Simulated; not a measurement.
According to the unnamed program at the PBEsol level (PAW), LaBi in the rock salt structure (Fm-3m) relaxes to a = 6.557 Å. Bi has 6 nearest neighbours from 3.28 Å (octahedral). Against the elements it lies at -1.06 eV/atom, with no fitted shifts.

Electronic character: metallic (no gap). Gap from PBEsol with spin–orbit coupling: none (metallic).

The bulk modulus is 52.6 GPa. The relaxed-ion elastic constants in GPa are C11 = 132, C12 = 12.9, C44 = 15.8. The elastic constants imply a Debye temperature near 186 K. The highest mode at Γ lies at 110 cm^-1.

The workflow started from a Materials Project entry (that database holds measured and hypothetical structures alike); the Crystallography Open Database files this formula in space group No. 225, but the cells were not matched. Whether it is the stable phase at ambient conditions was not checked. The PBEsol relaxation kept the symmetry of its start; of distortions, only those at the zone centre were tested. As this level gives no gap, shear constants depend on the k-mesh and smearing (Fermi–Dirac, 0.1 eV here). As this level gives no gap, phonon frequencies hold no LO–TO term and depend on the k-mesh and smearing (Fermi–Dirac, 0.1 eV here). The references are the lowest solids computed at this level, not always the standard phases. Scalar-relativistic: spin–orbit coupling is off unless named, which matters more the heavier the elements.

Potentials: the later of the program's two PAW sets.
